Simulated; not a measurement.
**Two states of MnSe**

```xyz
4
Lattice="5.4272 2.7136 2.7136 2.7136 5.4272 2.7136 2.7136 2.7136 5.4272" Properties=species:S:1:pos:R:3 pbc="T T T"
Mn    0.0000    0.0000    0.0000
Mn    5.4272    5.4272    5.4272
Se    2.7136    2.7136    2.7136
Se    8.1408    8.1408    8.1408
```

Single point with LDA. Cutoff 420 eV, PAW datasets, 6×6×6 Γ-centred k mesh, fermi-dirac filling (width 0.1 eV).

State A: Mn1 up, Mn2 down (collinear spin). State B: Mn1 up, Mn2 up (collinear spin).

Problem. Which state is lower, and how do they differ?

Solution. State A is lower by 43.9 meV an atom at zero smearing; in free energy at this smearing B lies +35.6 meV an atom from A.

| state | free energy (meV/atom) | largest moment in a small sphere (μB) | net moment (μB/cell) | gap on mesh (eV) | pressure (GPa) | largest force (eV/Å) |
| --- | --- | --- | --- | --- | --- | --- |
| A | 0.0 | 4.12 | 0.00 | 0.36 | -7.9 | 0.00 |
| B | 35.6 | 4.10 | 9.02 | metal | -9.1 | 0.00 |

Origin: a known structure type with other elements, at an estimated volume, so it need not be a known compound. Caveats: the k mesh is coarse if the cell is a metal.

Cost: of two timed runs behind this (inputs of 4 atoms), the shorter needed 44 s of wall time and the longer 49 s, on one thread (processor not recorded). The program was a development build.
